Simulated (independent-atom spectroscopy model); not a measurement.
## X-ray fluorescence of Nb₂P₅

Material: Nb₂P₅, density 5.02 g/cm³ (from a DFT-relaxed cell). Calculated with the Sherman equation for a thick sample under monochromatic light: primary fluorescence only, ideal detector. Only a fixed set of main lines is modelled (Kα, Kβ; from Sc Lℓ, Lη, Lα, Lβ1-4,6,15, Lγ1-3; from Gd Mα and Mβ, which are rough), and Siegbahn partners within 80 eV are merged at their weighted mean. Lines under 1 keV or 0.3 % are left out.

Conditions: 20.216 keV photons, incidence 45°, take-off 45° from the surface.

```tsv
energy (keV)	assignment	relative intensity	depth (μm)
16.521	Nb Kα2	52.1	24
16.615	Nb Kα1	100.0	24
18.617	Nb Kβ1,3	27.2	26
18.952	Nb Kβ2	4.1	26
```

The depth is the 1/e sampling depth of each line in this geometry.

No peak is listed for P: its lines are not excited, lie outside the range or fall under the cut.
